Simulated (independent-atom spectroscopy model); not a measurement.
Microprobe k-ratios of EuBi₂BrO₄

Material: EuBi₂BrO₄, density 8.486 g/cm³ (from a cell in the Crystallography Open Database). Simulated microprobe data: single-scattering Monte Carlo (8000 tracks, Dirac elastic cross sections, Joy-Luo stopping), k-ratios against notional pure-element standards, absorption on the way out, no fluorescence or Coster-Kronig feeding. H to Be give no line. Absorption of lines under 1 keV comes from tables that are poor there, so their k-ratios are uncertain by tens of per cent; lines near an edge of the matrix are ill-defined too.

Input settings:

```yaml
task: "epma"
elements: ["Eu", "Bi", "Br", "O"]
counts: [1, 2, 1, 4]
density: 8.486   # g/cm^3
beam_energy: 20.0   # keV
take_off_angle: 52.5   # deg
```

Beam 20 keV at normal incidence, take-off angle 52.5°.

```
 line  mass share (%)  k-ratio  k / mass fraction  escaping fraction  mean depth (nm)
Eu Lα            21.3    0.200               0.94               0.89              280
Bi Mα            58.5    0.490               0.84               0.67              340
Br Lα            11.2   0.0733               0.65               0.43              350
 O Kα             9.0   0.0325               0.36               0.15              370
```

Run: 0.89 s of CPU time on 1 thread of Intel(R) Xeon(R) Processor @ 2.60GHz (shared host), peak memory 0.87 GiB. The time includes the standards where they had not yet been cached.
